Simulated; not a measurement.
NaSiPd3, settings compared

input.yaml:

```yaml
crystal:
  lattice:
    - [4.218338, 0.0, 0.0]
    - [0.0, 4.218338, 0.0]
    - [0.0, 0.0, 4.218338]
  atoms:
    - { symbol: Na, position: [0.0, 0.0, 0.0] }
    - { symbol: Pd, position: [0.0, 0.5, 0.5] }
    - { symbol: Pd, position: [0.5, 0.0, 0.5] }
    - { symbol: Pd, position: [0.5, 0.5, 0.0] }
    - { symbol: Si, position: [0.5, 0.5, 0.5] }
  symmetry: { tolerance: 0.0003 }
kpoints:
  mp_grid: { grid: [4, 4, 4], shift: [0, 0, 0] }
magnetization:
  spin_polarized: false
scf:
  occupations: { method: fermi_dirac, width: 0.0351 }
hamiltonian:
  pseudopotentials: { kind: paw }
  xc: pbe
basis:
  ecutwfc: 420
output:
  forces: true
  stress: true
  eigenvalues: true
  write_density: true
  write_potential: true
  elf: true
  volumetric_format: npy
```

The command:

```bash
dft run input.yaml --threads 1 --pin off --max-ram 2560MiB --backend cpu --events-out ev --progress --plain --runs-dir out
```

Origin of the cell: a known structure type with other elements, at an estimated volume, so it need not be a known compound.

Output of this run (shortened):

```
Pseudopotentials: kind: paw
Pseudopotential: Na, paw, valence charge 9, recommended cutoff 420 eV (normal), Na.paw
Pseudopotential: Pd, paw, valence charge 18, recommended cutoff 420 eV (normal), Pd.paw
Pseudopotential: Si, paw, valence charge 4, recommended cutoff 420 eV (normal), Si.paw
Functional definition: PBE
  exchange = pbe_x(kappa = kappa, mu = beta*pi^2/3)
  correlation = pbe_c(beta = beta)
Crystal: 5 atoms, lattice volume = 75.063 Å³
Basis set: ecut = 420 eV, 1419 PW (Γ), exchange–correlation on 60×60×60 points (8 copies of the dense FFT grid, shifted against one another)
Bands: 41, of which v1, the nominal top of the filled ones, is band 34 counted from 1 (33 counted from 0)
Symmetry: 48 space group operations
Space group: Pm-3m (ITA 221), of the structure as read, at distance tolerance 1.3e-3 Å
[… 7 lines left out …]
Initial density: superposition of atomic densities (neutral atoms: chi_scale 0, normalization atom), corrected by the library's trained network
Functional: x = pbe(κ = 0.804, μ = 0.219515), c = pbe(β = 0.066725)
SCF iter   1: F=—  HF=-23039.904853 eV  Δρ=2.58e-3  dr2=1.94e-3  defer=2
SCF iter   2: F=—  HF=-23039.905543 eV  Δρ=1.39e-3  dr2=8.19e-4  defer=11
SCF iter   3: F=—  HF=-23039.905541 eV  Δρ=4.85e-4  dr2=2.15e-4  defer=11
SCF iter   4: F=—  HF=-23039.905489 eV  Δρ=1.67e-4  dr2=4.99e-5  defer=11
SCF iter   5: F=—  HF=-23039.905421 eV  Δρ=6.91e-5  dr2=4.62e-6  defer=11
SCF iter   6: F=—  HF=-23039.905420 eV  Δρ=1.80e-5  dr2=2.68e-7  defer=11
SCF iter   7: F=-23039.905420 eV  HF=-23039.905420 eV  Δρ=4.17e-6  dr2=1.77e-8
SCF 1 converged in 7 iterations: F = -23039.905420 eV  dr2 = 1.77e-8
SCF converged after 7 iterations
Free energy (F): -23039.905420 eV
Harris-Foulkes:  -23039.905420 eV  (|F-HF|=1.02e-8)
Internal energy: -23039.888698 eV  (E = F + TS)
E sigma→0 (E₀):  -23039.897059 eV
Entropy (-TS):   -0.016722 eV (-3.344 meV/atom)
Fermi energy:    15.251262 eV
--- Per-component energies (eV) ---
  E_band       = -793.699181
  E_kinetic    = 1731.009315
  E_local      = -7823.085457  (includes V_loc(G=0)·N_el)
  E_nonlocal   = 796.714103
  E_hartree    = 3141.838778
  E_xc         = -610.098115
  E_vxc        = -744.655937  (∫ρ·V_xc dr)
  E_paw        = -12030.953631  (= ΣΔE_a)
  E_vpaw       = -1037.355940  (= ΣTr[D̂ρ^β])
  E_aug_tail   = 0.000559  (compensation charges beyond the density's cutoff)
  E_ewald      = -8245.314250
  E_smearing   = -0.016722  (= −TS)
  Σ components = -23039.905420   (vs F -23039.905420, Δ=0.00e0)
--- Forces (eV/Å), atoms counted from 1 ---
  atom   1  Na    -0.000000     0.000000    -0.000000
  atom   2  Pd     0.000000    -0.000000     0.000000
  atom   3  Pd     0.000000    -0.000000     0.000000
  atom   4  Pd     0.000000     0.000000     0.000000
  atom   5  Si     0.000000    -0.000000    -0.000000
  max |Σ_I F_I| component: 0.0 eV/Å
--- Stress (GPa, compression-positive) ---
       37.294426      -0.000000       0.000000
        0.000000      37.294426       0.000000
        0.000000      -0.000000      37.294426
  P = ⅓ Tr σ = 37.2944 GPa (372.944 kbar)
```

The same input was run again with these changes:

1. `kpoints.mp_grid.grid` [4, 4, 4] → [6, 6, 6]
2. `basis.ecutwfc` 420 → "250 eV"
3. `hamiltonian.dispersion` default → d3bj; `hamiltonian.xc` pbe → rpbe
4. `crystal.atoms[0].symbol` Na → Xx; `scf.max_iter` default → 60

```
 run            end  SCF iterations  P (GPa)  max force component (eV/Å)  moment (μB)  ΔE(σ→0) (meV/atom)
base      converged               7    37.29                       0.000            –                   0
   1      converged               6    36.75                       0.000            –              -20.64
   2      converged               7    38.22                       0.000            –             1145.35
   3      converged               6     7.91                       0.000            –                   –
   4  input refused               0        –                           –            –                   –
```

Energies are compared only where functional, datasets, charge and starting cell are the same.

Not properties of the system: run 2 (too coarse or loose: `basis.ecutwfc` = "250 eV").

Caveats of the base run: no moments, though an odd count or open d shells may carry them; the given cell is far from equilibrium, with atoms too close or a volume far off; the k mesh is coarse if the cell is a metal.

Run 2: the cutoff lies below the datasets' advice.
Run 3: forces of this functional can be a tenth off on datasets made under PBE.

The base run ran for 2.4 s of wall time on 1 CPU thread(s) of a shared host, from the program's own first density.
